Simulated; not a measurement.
Eu (bcc (W type)), relaxed with LDA (plane waves, PAW): a = 4.1048 Å, b = 4.1048 Å, c = 4.1048 Å, α = 90.00°, β = 90.00°, γ = 90.00°.

```
Property                                                                       Result
---------------------------  --------------------------------------------------------
B₀ by P(V) fit (GPa)                                                             19.5
spin order and moments (μB)  ferromagnetic; net 7.16 per atom; largest site about 7.2
```

Task: The same phase is relaxed and computed with PBE+D3(BJ) in the same code. What are the cell and these values now?

Result: a = 4.267 Å, b = 4.267 Å, c = 4.267 Å, α = 90.00°, β = 90.00°, γ = 90.00°.

B₀ by P(V) fit (GPa): 15.4
spin order and moments (μB): ferromagnetic; net 7.22 per atom; largest site about 7.2

The 4f shell is in the valence, and the state reached may lie above the lowest one. Spin orders computed, not proven ground states: Eu, bcc (W type) with LDA ferromagnetic; Eu, bcc (W type) with PBE+D3(BJ) ferromagnetic. Relaxed far from the usual cell of the phase: Eu, bcc (W type) with LDA; Eu, bcc (W type) with PBE+D3(BJ). All cells were relaxed under the symmetry of their starts (and spin orders); stability against distortions was not tested throughout. No Hubbard U is applied. Spin–orbit coupling is left out wherever it is not named.

Potentials: the later of the program's two PAW sets.

The program is a plane-wave DFT code.
